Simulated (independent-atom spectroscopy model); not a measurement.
Angle-resolved photoemission from 2.2 nm ZnSe on InP

Calculated: angle-resolved photoelectron peak ratio of a uniform film on a substrate, with effective attenuation lengths from TPP-2M inelastic mean free paths (nominal band gaps) corrected for elastic scattering by the single-scattering albedo, Dirac-Hartree-Slater cross sections, magic-angle geometry in the dipole approximation. Angles are from the surface normal. Film ZnSe (4.71 g/cm³) on InP (4.81 g/cm³), photon energy 1486.7 eV, peaks Zn 2p3/2 (film) and In 3d5/2 (substrate).

Attenuation lengths: 0.920 nm for the film peak in the film, 1.75 nm for the substrate peak in the film and 1.98 nm in the substrate.

The ratio is R = R∞·[1 − exp(−d/(L_f cos θ))]/exp(−d/(L_s cos θ)), with L_f and L_s the first two lengths and R∞ = 0.6646 the ratio of the bulk signals, which holds the third.

```
emission angle (°)  film/substrate ratio
                 0                  2.12
                10                  2.17
                20                  2.33
                30                  2.66
                40                  3.28
                45                  3.80
                50                  4.59
                55                  5.86
```
